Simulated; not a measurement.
Te$_{2}$Ru in space group Pnnm (No. 58; Ru on 2a, Te on 4g) under volume change, PBE (plane waves, PAW), shape and atoms relaxed at each volume.

```
V (Å³/atom)  E − E(relaxed) (meV/atom)  P (GPa)
-----------  -------------------------  -------
21.334                             ___      ___
22.037                            31.8     7.71
22.741                             7.5     3.51
23.444                             0.0     0.00
24.147                             6.6    -2.93
24.851                             ___      ___
25.554                            53.2    -7.39
```

Q: Fill in the missing entries.

A: 
- 24.851, E − E(relaxed) (meV/atom): 25.0
- 24.851, P (GPa): -5.37
- 21.334, E − E(relaxed) (meV/atom): 76.4
- 21.334, P (GPa): 12.74

Q: What does a third-order Birch–Murnaghan fit give for V₀, B₀ and B′?

A: V₀ = 23.44 Å³/atom, B₀ = 107 GPa, B′ = 5.0.

The workflow started from an entry of the Crystallography Open Database (COD), which files this formula under 2 space groups. Its standing as an ambient phase is unchecked. The PBE relaxation kept the symmetry of its start; whether a distortion lowers the energy is not shown. The run is not spin-polarised. Spin–orbit coupling is left out wherever it is not named.

Potentials: the later of the program's two PAW sets.
